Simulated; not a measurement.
**Formation energy of Th3Si (antiAuCu3 structure)**

Method: PBEsol, scalar-relativistic; no spin polarisation; PAW, 420 eV, 8×8×8 k-mesh, Gaussian smearing of 0.05 eV; PAW files: the program's generated set soft_2.

The structure was built from a prototype; whether the compound forms in it isn't claimed.

The structure is cubic, space group Pm-3m (No. 221). The conventional cell has a = 4.712 Å, b = 4.712 Å, c = 4.712 Å, α = 90.00°, β = 90.00°, γ = 90.00°. Around Th (site symmetry 4/mmm) lie 8 Th at 3.33 Å and 4 Si at 3.33 Å. Si (site symmetry m-3m) has 12 Th at 3.33 Å as nearest neighbours. (Shells end 15 % past the nearest neighbour.)

The elements were computed in their standard states with the same datasets, cutoff and functional (metals past bismuth relaxed, though not below 94.5 % of their measured volumes, the rest of the way estimated from pressure and bulk modulus). Absolute energies hang on the potentials; compare differences alone.

Energy of the relaxed cell (4 atoms, smearing extrapolated to zero): -39790.708 eV. Elements, in eV/atom: Th -13056.138, Si -621.493.

Problem. What is the formation energy?

Solution. [-39790.708 − (3 × -13056.138 + 1 × -621.493)] / 4 = -0.20 eV/atom, or -19 kJ per mole of atoms.

The value is for 0 K, without zero-point energy. A negative value shows stability against the elements alone, not against other compounds or structures.

No spin–orbit coupling, a notable omission for heavy elements.

Time and hardware: 5 of the runs behind this (PBEsol single point; inputs of 4 atoms) took 1.8 to 6.9 s of wall time each (median 1.9 s), on 4 threads (processor not recorded). The program was a development build.
